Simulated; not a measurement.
An input:

Input:
```yaml
crystal:
  lattice:
    - [4.0942999223, 0.0, 0.0]
    - [0.0, 4.0942999223, 0.0]
    - [0.0, 0.0, 4.0942999223]
  atoms:
    - { symbol: Y, position: [0.0, 0.0, 0.0] }
    - { symbol: Pd, position: [0.5, 0.5, 0.0] }
    - { symbol: Pd, position: [0.0, 0.5, 0.5] }
    - { symbol: Pd, position: [0.5, 0.0, 0.5] }
kpoints:
  mp_grid: { grid: [10, 10, 10] }
hamiltonian:
  xc: r2scan
  pseudopotentials: { kind: paw }
scf:
  occupations: { method: gaussian, width: 0.1 }
relax:
  f_tol: 0.01
  max_steps: 60
  cell: { stress_tol: 0.015 }
output: { eigenvalues: true }
```

Task: How many symmetry operations and irreducible k-points will the run report?

Result: 48 operations, 56 of 1000 k-points.

Task: With a cutoff of 500 eV, how many plane waves at Γ?

Result: 1743.

It took roughly 60 core-seconds on shared server cores.

Space group Pm-3m (Cu3Au type). The workflow started from a Materials Project entry (that database holds measured and hypothetical structures alike); the Crystallography Open Database files this formula in space group No. 221, but the cells were not matched. Whether it is the stable phase at ambient conditions was not checked. The r²SCAN relaxation kept the symmetry of its start; its stability against distortions is not shown here. No spin polarisation was allowed.

Potentials: the later of the program's two PAW sets.

The program is a plane-wave DFT code.
